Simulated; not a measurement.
A plane-wave DFT run (scalar-relativistic PAW potentials unless the input names others): input and command.

```yaml
crystal:
  lattice:
    - [0.0, 3.9582047159, 3.9582047159]
    - [3.9582047159, 0.0, 3.9582047159]
    - [3.9582047159, 3.9582047159, 0.0]
  atoms:
    - { symbol: Xx, position: [0.5, 0.5, 0.5] }
    - { symbol: "Y", position: [0.25, 0.25, 0.25] }
    - { symbol: "Y", position: [0.75, 0.75, 0.75] }
    - { symbol: Mg, position: [0.0, 0.0, 0.0] }
basis:
  ecutwfc: 420
kpoints:
  mp_grid: { grid: [10, 10, 10] }
hamiltonian:
  xc: pbe
scf:
  occupations: { method: gaussian, width: 0.1 }
  max_iter: 50
output:
  forces: true
  eigenvalues: true
  stress: true
```

```bash
dft run input.yaml --threads 1 --pin off --max-ram 1331MiB --backend cpu --events-out ev --progress --plain --runs-dir out
```

Problem. Will this input run?

Solution. The program refuses it, because of an unknown element (crystal.atoms[0].symbol: "Y" → "Xx"). With the sound run's settings it is accepted.

Abridged log:
```
Error: YAML parse error: error: line 7 column 17: `Xx` is not an element symbol (H … Og, case-exact)
 --> <input>:7:17
  |
5 |     - [3.9582047159, 3.9582047159, 0.0]
6 |   atoms:
7 |     - { symbol: Xx, position: [0.5, 0.5, 0.5] }
  |                 ^ `Xx` is not an element symbol (H … Og, case-exact)
8 |     - { symbol: "Y", position: [0.25, 0.25, 0.25] }
9 |     - { symbol: "Y", position: [0.75, 0.75, 0.75] }
  |
```